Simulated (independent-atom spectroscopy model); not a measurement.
Calculated for a thin film: kinematic factor at the mean atomic weight, Rutherford cross section in the laboratory frame with L'Ecuyer screening, area = atoms × cross section. Energy loss, isotope splitting and nuclear resonances are left out, resolution is ideal, and atoms about as light as the ion give no peak. Conditions: 1.5 MeV ⁴He ions, scattering angle 120°.

Q: Which composition gives this spectrum?

```
energy (keV)  relative intensity
         695                11.8
        1015                58.5
        1029               100.0
```

In this model the signal per atom, relative to the largest, is 0.237 for the peak at 695, 0.878 for the peak at 1015, 1.00 for the peak at 1029.

A. P₄S₆O₃
B. P₄SO₇
C. P₂S₂O₃
D. P₂S₃O

A: A. Assignments: 695 O, 1015 P, 1029 S. Intensity over signal per atom gives O 11.8/0.237 ≈ 50, P 58.5/0.878 ≈ 67, S 100.0/1.00 ≈ 100, in the ratio 3 : 4 : 6.
